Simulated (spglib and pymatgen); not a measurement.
A powder of ZnS is trigonal.

Simulated powder pattern, Cu Kα, λ = 1.54184 Å (kinematic, ideal powder, no thermal factors, no anomalous dispersion; the 18 strongest lines at most, above 1 %, up to 2θ = 90°):

```csv
2θ (°),I/Imax (%)
27.34,59
27.73,14
28.26,24
28.65,83
28.93,84
30.66,61
32.84,15
43.04,15
47.75,100
48.29,37
52.02,43
55.91,14
56.63,67
56.80,12
70.26,11
73.28,15
89.02,16
89.42,12
```

Q: What lattice and cell parameters give these lines?

A: Centring P, a = 3.8095 Å, b = 3.8095 Å, c = 43.6273 Å, α = 90.00°, β = 90.00°, γ = 120.00°. Lines: 27.34° (1 0 -1 2)+(0 1 -1 2), 27.73° (0 1 -1 3)+(1 0 -1 3), 28.26° (1 0 -1 4)+(0 1 -1 4), 28.65° (0 0 0 14), 28.93° (0 1 -1 5)+(1 0 -1 5), 30.66° (1 0 -1 7)+(0 1 -1 7), 32.84° (0 1 -1 9)+(1 0 -1 9), 43.04° (1 0 -1 16)+(0 1 -1 16), 47.75° (1 1 -2 0), 48.29° (0 1 -1 19)+(1 0 -1 19), 52.02° (0 1 -1 21)+(1 0 -1 21), 55.91° (0 1 -1 23)+(1 0 -1 23), 56.63° (1 1 -2 14), 56.80° (2 0 -2 5)+(0 2 -2 5), 70.26° (2 0 -2 19)+(0 2 -2 19), 73.28° (2 0 -2 21)+(0 2 -2 21), 89.02° (3 0 -3 0), 89.42° (1 2 -3 19)+(2 1 -3 19). The structure behind the pattern has space group P3m1 (No. 156); the lines alone need not fix it.

Coordinates from mp-557054 of the Materials Project (computed, not measured). Worked out with spglib and pymatgen to 0.01 Å.
